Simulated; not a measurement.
# PaHg (CsCl-type structure)

The computed numbers are results of PBE+U (U_eff = 3 eV on Pa 5f), scalar-relativistic (collinear spin) in a plane-wave PAW code at 420 eV, Γ-centred 8×8×8 mesh, 0.05 eV Gaussian smearing; PAW files: the program's generated set soft_2.

```yaml
crystal:
  lattice:
    - [3.79485, 0.00000, 0.00000]
    - [0.00000, 3.79485, 0.00000]
    - [0.00000, 0.00000, 3.79485]
  atoms:
    - { symbol: Pa, position: [0.00000, 0.00000, 0.00000] }
    - { symbol: Hg, position: [0.50000, 0.50000, 0.50000] }
```

The structure was built from a prototype; whether the compound forms in it isn't claimed.

Magnetic state: ferromagnetic, site spin moments Pa 1.02 μB.

The cell is relaxed to zero pressure at this level.

Path: Γ–X–M–Γ–R–X | R–M, with Γ = (0.000, 0.000, 0.000), X = (0.000, 0.500, 0.000), M = (0.500, 0.500, 0.000), R = (0.500, 0.500, 0.500) in reciprocal vectors of the calculation's cell.

**Question.** Is it a metal or an insulator, and if it has a gap, where are the band edges on this path?

**Answer.** A metal: bands cross the Fermi level.

Bands as a text map, energy in eV from the Fermi level (dashes), each leg drawn with the same width, + spin up, o spin down, # both:
```
  2.86 |  +o        +oo#+ oo  ++ oo   o+#       o  #o
  2.57 |   #ooooooooo###oo +   #o#+o o   ooo  oo+ooo#
  2.29 |   +o      o#   oo#     #+  o ++    oo ++    
  2.00 |oo  +oooooo#oooo## + oo++#o###ooo#oo###oooooo
  1.71 |oooo#############ooooooo########oo###########
  1.43 |oooo###############oooo######################
  1.14 |++###++++++ooo#oo##+++##+#+++++o++++++++#+###
  0.86 |++++##++ oo+#+++#+++++++o +    #++o+    +o ++
  0.57 |     ##oo#+o o o+o #    ++     +# +o     #+  
  0.29 |       +++####o#o##    o oo       o+    o+o o
  0.00 |----------o+++#+++o----+-++------o+-----+-+##
 -0.29 |ooo      o+   +   +ooooo#     #  #        o++
 -0.57 |  ooooooo+   o     +   ++         oo   #  +  
 -0.86 |+++++   +    + o  o++++  o      o +      o   
 -1.14 |     +++    o  +  +      + o    +  +     #   
 -1.43 |    #       +   o          + o o      #      
 -1.71 |     ++++       +#        #  + #   +    #    
 -2.00 |++       ++#+++++    +    ++++#+#++ +++#   ++
 -2.29 |  +++o     +     ++++ +++++o  + +    o #+++  
 -2.57 |     +    o                #o#      o##      
 -2.86 |          +                 #    o  #+       
 -3.14 |      o                          +   #       
 -3.43 |      +  #                        o          
 -3.71 |       oo                    #    +o  o      
 -4.00 |       ++                  #       +  +      
 -4.29 |                              o        #     
 -4.57 |       ##o                #   +   o#    #    
 -4.86 |         +#o                   ###+      #   
        Γ      X      M      Γ      R      XR       M
```

It took roughly 60 core-seconds on a shared host.

Open d and f shells can converge to several self-consistent states; this is the one that the run reached. Scalar-relativistic only: spin–orbit splittings of the heavy atoms' levels are missing. The order of the orbitals lowers the symmetry, along an axis that is one of several equivalent ones. Site moments are of spin, integrated over atomic spheres. A U this large suits insulating oxides and halides; in metallic or weakly ionic compounds it tends to overlocalise the f shell and to swell the cell, often by several per cent. Moments, order and f weight that it makes in a metal aren't predictions. The moments were started parallel, and the real magnetic order may be another.
